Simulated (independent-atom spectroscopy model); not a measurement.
## X-ray reflectivity of ZrO₂ / InP

Calculated: specular X-ray reflectivity by Parratt recursion with Névot-Croce roughness and Henke factors; no beam divergence or background; θ is the grazing angle of incidence, not 2θ. Photon energy 8047.8 eV; layers from the top.

```
layer  density (g/cm³)  thickness (nm)  roughness of its top (nm)
 ZrO₂             5.01            11.2                       0.67
  InP             4.81       substrate                       0.51
```

| θ (°) | log₁₀ R |
| --- | --- |
| 0.1 | -0.01 |
| 0.15 | -0.02 |
| 0.2 | -0.03 |
| 0.25 | -0.05 |
| 0.3 | -0.21 |
| 0.35 | -0.81 |
| 0.4 | -1.32 |
| 0.45 | -1.73 |
| 0.5 | -1.99 |
| 0.55 | -2.15 |
| 0.6 | -2.29 |
| 0.65 | -2.46 |
| 0.7 | -2.67 |
| 0.75 | -2.89 |
| 0.8 | -3.09 |
| 0.85 | -3.23 |
| 0.9 | -3.31 |
| 0.95 | -3.39 |
| 1 | -3.50 |
| 1.05 | -3.65 |
| 1.1 | -3.83 |
| 1.15 | -4.02 |
| 1.2 | -4.17 |
| 1.25 | -4.24 |
| 1.3 | -4.29 |
| 1.35 | -4.36 |
| 1.4 | -4.47 |
| 1.45 | -4.63 |
| 1.5 | -4.83 |
| 1.55 | -5.02 |
| 1.6 | -5.13 |
| 1.65 | -5.18 |
| 1.7 | -5.21 |
| 1.75 | -5.28 |
| 1.8 | -5.41 |
| 1.85 | -5.60 |
| 1.9 | -5.82 |
| 1.95 | -6.02 |
| 2 | -6.11 |
| 2.05 | -6.13 |
| 2.1 | -6.15 |
| 2.15 | -6.23 |
| 2.2 | -6.37 |
| 2.25 | -6.60 |
| 2.3 | -6.87 |
| 2.35 | -7.09 |
| 2.4 | -7.14 |
| 2.45 | -7.12 |
| 2.5 | -7.12 |
| 2.55 | -7.21 |

The reflectivity stays below one half from 0.35° on. Away from its ends the grid shows 1 minimum deeper than 0.02 in log₁₀ R, and log₁₀ R is -7.2 at 2.55°.
